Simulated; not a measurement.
CdGaO3:
```
CdGaO3
1.0
    3.39652     0.00000     0.00000
    0.00000     3.39652     0.00000
    0.00000     0.00000     5.05495
Ga Cd O
1 1 3
Direct
  0.50000   0.50000   0.62844
  0.00000   0.00000   0.14425
  0.00000   0.50000   0.46592
  0.50000   0.00000   0.46592
  0.50000   0.50000   0.98568
```

Relaxed with LDA. Special points in fractions of this cell's reciprocal vectors: Γ (0.000, 0.000, 0.000); X (0.000, 0.500, 0.000); M (0.500, 0.500, 0.000); Z (0.000, 0.000, 0.500); R (0.000, 0.500, 0.500); A (0.500, 0.500, 0.500).

Problem. List the band energies nearest the Fermi level at these points for LDA (plane waves, PAW).

Solution. In eV from the Fermi level; about four levels below and three above (degenerate sets whole), none deeper than 8.9 eV; points with the same levels are listed once.

| k | below | above |
|---|---|---|
| Γ | -0.71 -0.71 -0.69 -0.13 -0.13 | 0.86 6.05 9.59 |
| X | -1.69 -1.47 -0.66 -0.28 | 5.55 5.77 8.33 |
| M | -2.74 -2.74 -2.24 -1.64 -1.64 | 0.28 0.82 4.00 |
| Z | -1.12 -1.12 -0.64 -0.03 -0.03 | 2.74 5.89 7.49 |
| R | -1.97 -1.44 -1.41 -0.31 | 5.75 7.03 7.42 |
| A | -3.80 -3.80 -1.76 -0.53 -0.53 | 0.28 0.82 3.15 |

Space group P4mm. The start of the workflow was typed in or built on a structure type; neither database checked (COD, Materials Project) lists it. Whether it is the stable phase at ambient conditions was not checked. Symmetry was held in the LDA relaxation; whether a distortion lowers the energy is not shown. With an odd number of electrons in the cell and no spin polarisation, the count alone makes it a metal. Spin–orbit coupling is left out wherever it is not named.

Potentials: the earlier of the program's two PAW sets. The files were generated under PBE; for other functionals the program regenerates the frozen cores, and for LDA and PBEsol the local potential too.
